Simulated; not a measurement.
## Screening candidate structures of Mg2Ti2O3

Level of theory: DFT PBE, scalar-relativistic, plane waves, PAW. Each cell gets a short relaxation within its symmetry: 420 eV, a coarse mesh through Γ, smearing of 0.2 eV, at most 16 steps to 0.08 eV/Å and 0.8 GPa. Magnetic atoms start with parallel moments. Energies are free energies per atom, good to about 0.1 eV/atom between metallic cells, end volumes are rough, and groups of ends are read at 0.1 Å.

The candidates are structure types from databases with the species swapped, cells proposed by chemical analogy and random cells on Wyckoff sites, with guessed sizes. Not shown: 7 further candidates, unfinished, in doubt or set aside.

| # | made from | sites | V start (Å³/atom) |
| --- | --- | --- | --- |
| 1 | random sites (P6/mmm) | Mg 2d; Ti 1b, 1a; O 3g | 13.8 |
| 2 | random sites (P6/mmm) | Mg 2c; Ti 2d; O 2e, 1b | 14.3 |
| 3 | random sites (P6mm) | Mg 2b; Ti 2b; O 2b, 1a | 15.7 |
| 4 | random sites (P6/mmm) | Mg 1b, 1a; Ti 2c; O 3f | 13.0 |
| 5 | K2Sn2O3 cell (R-3m) | Mg 3b, 3a; Ti 6c; O 9d | 12.2 |
| 6 | random sites (P6/mmm) | Mg 2d; Ti 2c; O 2e, 1b | 13.5 |
| 7 | proposed by analogy (P4/mmm) | Mg 1a, 1c; Ti 2e; O 2f, 1b | 12.2 |
| 8 | proposed by analogy (P-3m1) | Mg 2d; Ti 2d; O 2c, 1a | 12.2 |
| 9 | random sites (P-6m2) | Mg 1a, 1c; Ti 2g; O 3k | 15.7 |
| 10 | proposed by analogy (I4/mmm) | Mg 4e; Ti 4c; O 2b, 4e | 12.3 |
| 11 | random sites (P4mm) | Mg 1a, 1b; Ti 1b, 1a; O 2c, 1b | 15.5 |
| 12 | random sites (Pmmm) | Mg 2q; Ti 1d, 1g; O 2r, 1c | 15.0 |
| 13 | proposed by analogy (R-3m) | Mg 6c; Ti 6c; O 6c, 3a | 12.2 |
| 14 | random sites (R-3m) | Mg 6c; Ti 6c; O 9d | 13.1 |
| 15 | random sites (P-62m) | Mg 2e; Ti 2c; O 3g | 14.9 |

Problem. Which candidates end lowest after the short relaxation, and how do the others rank?

Solution. The lowest end has space group R-3m (No. 166) and 10.8 Å³/atom; only candidate 13 reaches it. The lowest start before relaxing, candidate 13, is that one. 1 other end lies within 0.1 eV/atom of it, so the top isn't resolved yet.

```csv
#,E start (eV/atom),E end (eV/atom),end group,V end (Å³/atom),finished,same end as
13,0.19,0.00,R-3m,10.8,yes,-
8,0.25,0.09,P-3m1,11.0,yes,-
7,0.29,0.24,P4/mmm,11.1,yes,-
5,0.94,0.51,R-3m,14.5,yes,-
10,1.14,0.51,I4/mmm,16.2,stopped early,-
11,3.62,0.59,P4mm,13.7,stopped early,-
12,4.98,0.81,Pmmm,18.2,stopped early,-
4,5.20,0.86,P6/mmm,29.3,yes,-
9,2.25,1.30,P-6m2,29.5,yes,-
15,2.97,1.49,P-62m,12.3,stopped early,-
3,3.79,1.62,P6mm,19.0,yes,-
1,3.32,1.71,P6/mmm,22.0,yes,-
14,4.37,1.81,R-3m,18.5,stopped early,-
6,2.47,2.36,P6/mmm,15.8,yes,-
2,3.32,2.45,P6/mmm,15.1,yes,-
```

Energies count from the lowest end; groups are read at 0.1 Å. Cells stopped early, at the step cap or the time limit, are upper bounds. Ends are matched loosely, so a merged end can be a slightly distorted copy, and ends listed apart can be strained forms of one structure.

The starting moments died out in the four lowest ends; another start or a finer mesh might hold them. The runs shown took about 18 CPU minutes on Intel(R) Xeon(R) 6975P-C (Granite Rapids), a shared host. Some structure types and database cells were kept out of the candidates from the start, so a known form may be missing.
